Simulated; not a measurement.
An input:

Input:
```yaml
crystal:
  lattice:
    - [0.0, 1.9194977137, 1.9194977137]
    - [1.9194977137, 0.0, 1.9194977137]
    - [1.9194977137, 1.9194977137, 0.0]
  atoms:
    - { symbol: Pd, position: [0.0, 0.0, 0.0] }
kpoints:
  mp_grid: { grid: [18, 18, 18] }
  band_path:
    path:
      - [[0.0, 0.0, 0.0], [0.5, 0.0, 0.5], [0.625, 0.25, 0.625]]  # Γ-X-U
      - [[0.375, 0.375, 0.75], [0.0, 0.0, 0.0], [0.5, 0.5, 0.5], [0.5, 0.25, 0.75], [0.5, 0.0, 0.5]]  # K-Γ-L-W-X
    npoints: 18
basis: { xc_grid: 2 }
hamiltonian:
  xc: lda
  pseudopotentials: { kind: paw }
scf:
  n_extra_bands: 8
  convergence: { dr2_threshold: 0.0000000001 }
  occupations: { method: gaussian, width: 0.1 }
checkpoint: { write: metal.run }
output:
  forces: true
  stress: true
  eigenvalues: true
  cutoff_correction: 700 eV
  dos:
    e_range: [-15.0, 12.0]
    de: 0.05
    nscf_kmesh: { grid: [28, 28, 28] }
    projected: { site_lists: { cell: [Pd] } }
```

How many symmetry operations and irreducible k-points will the run report?

48 operations, 195 of 5832 k-points.

With a cutoff of 420 eV, how many plane waves at Γ?

283.

It took very roughly 9 core-seconds on shared server cores.

Space group Fm-3m (fcc (Cu type)). The cell was relaxed with LDA under the symmetry of its start. No spin polarisation was allowed.

Potentials: the later of the program's two PAW sets.

The program is a plane-wave DFT code.
